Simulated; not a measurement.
VN (rock salt)

```xyz
2
Lattice="0.0000 2.0514 2.0514 2.0514 0.0000 2.0514 2.0514 2.0514 0.0000" Properties=species:S:1:pos:R:3 pbc="T T T"
N      0.0000     0.0000     0.0000
V      2.0514     2.0514     2.0514
```

The slice is a {110} plane (indices of the conventional cell) through the point (0.000, 0.000, 0.000) (fractional), spanned by u = [100] and v = [1 -1 -1] in vectors of this cell: u (2.90 Å) and v (4.10 Å, at 90° to u). It covers one period; positions are fractions (u, v).

The numbers are results of r2SCAN (plane waves to 500 eV, PAW, scalar-relativistic), not measurements. k mesh 19×19×19. Near the nuclei the fields are pseudised (PAW); where an atom keeps semicore shells as valence, they peak there. Relaxed VN ends ferromagnetic. VN was relaxed with its symmetry unable to fall. The magnetic order is the one the run started from; other orders were not tried.

Q: What is the ELF at the midpoint of the shortest N–V line in this plane (2.05 Å)?

A: 0.19.

Q: What is the valence density on the shortest N–V line in this plane (2.05 Å), at its midpoint?

A: 0.57 e/Å³.

Q: Predict the map of the valence electron density on the slice.

A: 
```
|6666664433221111112233446666|
|6666554422111100111122445566|
|5544443322110000001122334444|
|3333332211000000000011223333|
|3322221111000000000011112222|
|4433222211000000000011222233|
|6666553311000000000011335566|
|8888775522110000001122557788|
|9999886633111111111133668899|
|9999886633111111111133668899|
|9999886633111111111133668899|
|8888775522110000001122557788|
|6666553311000000000011335566|
|4433222211000000000011222233|
|3322221111000000000011112222|
|3333332211000000000011223333|
|5544443322110000001122334444|
|6666554422111100111122445566|
|6666664433221111112233446666|
|6666665533221111112233556666|
```
Scale: ten equal steps from -0.88 (start of '0') to 1.22 (end of '9'), in the order '0123456789'. Values: log₁₀ of the valence density in e/Å³. The map has 14 points along u (two characters each, u = 0 at the left) and 20 along v (v = 0 in the bottom row). The scale is logarithmic, as a density can span decades between atoms and voids.
